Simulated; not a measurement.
hypothetical Ga₂O₃ (space group P-3m1)

```xyz
5
Lattice="2.9931 0.0000 0.0000 -1.4966 2.5921 0.0000 0.0000 0.0000 6.9742" Properties=species:S:1:pos:R:3 pbc="T T T"
Ga     0.0000     1.7281     1.3950
Ga     1.4966     0.8640     5.5792
O      0.0000     0.0000     0.0000
O      0.0000     1.7281     4.8481
O      1.4966     0.8640     2.1261
```

The slice is a (0001) plane (indices of the conventional cell) through the point (0.667, 0.333, 0.800) (fractional), spanned by u = [110] and v = [1 -1 0] in vectors of this cell: u (2.99 Å) and v (5.18 Å, at 90° to u). It covers one period; positions are fractions (u, v).

These are PBEsol (plane waves to 420 eV, PAW, scalar-relativistic) values and carry that method's errors. k mesh 13×13×5. These are valence fields of a PAW run, semicore shells included where kept as valence: close to a nucleus they are smooth pseudo fields. Ga2O3 was placed on the given prototype; in this space group it isn't among the measured cells at hand, so it is a hypothetical phase, unless it forms under other conditions; the measured ambient cells at hand have space group No. 12 or 33 or 167. Ga2O3 was relaxed with its symmetry unable to fall.

Three fields on this plane, each scaled to ten steps between its own extremes (0 low, 9 high; the total valence density on a logarithmic scale, the potential cut 8 eV below its top; x marks points blanked near nuclei; v = 0 in the bottom row):

Map A
```
|xxxx7422247xxx|
|xxxx5211125xxx|
|xxx631000136xx|
|98742100012478|
|88642100012468|
|99753211123579|
|xx96533333569x|
|xx97667776679x|
|xx988xxxxx889x|
|9988xxxxxxx889|
|7778xxxxxxx877|
|4458xxxxxxx854|
|2247xxxxxxx742|
|1125xxxxxxx521|
|00136xxxxx6310|
|00124789874210|
|00124688864210|
|11235799975321|
|333569xxx96533|
|776679xxx97667|
|xxx889xxx988xx|
|xxxx8899988xxx|
|xxxx8777778xxx|
|xxxx8544458xxx|
```

Map B
```
|xxxx1100011xxx|
|xxxx1000001xxx|
|xxx100000001xx|
|22210000000122|
|55420000000245|
|99741000001479|
|xx96210001269x|
|xx96211111269x|
|xx952xxxxx259x|
|9963xxxxxxx369|
|6632xxxxxxx236|
|2222xxxxxxx222|
|0011xxxxxxx110|
|0001xxxxxxx100|
|00001xxxxx1000|
|00001222221000|
|00002455542000|
|00014799974100|
|001269xxx96210|
|111269xxx96211|
|xxx259xxx952xx|
|xxxx3699963xxx|
|xxxx2366632xxx|
|xxxx2222222xxx|
```

Map C
```
|xxxx0378730xxx|
|xxxx0589850xxx|
|xxx026999620xx|
|00026899986200|
|23578999998753|
|67788877788877|
|xx87753235778x|
|xx75300000357x|
|xx620xxxxx026x|
|8740xxxxxxx047|
|8730xxxxxxx037|
|8720xxxxxxx027|
|8730xxxxxxx037|
|9850xxxxxxx058|
|99620xxxxx0269|
|99862000002689|
|99987532357899|
|77888776778887|
|235778xxx87753|
|000357xxx75300|
|xxx026xxx620xx|
|xxxx0478740xxx|
|xxxx0378730xxx|
|xxxx0278720xxx|
```

Q: Assign the maps to these fields: electron localisation function (ELF); valence electron density; electrostatic potential energy of an electron, from the cell's mean.

A: A is the valence electron density; B is the electron localisation function (ELF); C is the electrostatic potential energy of an electron, from the cell's mean.
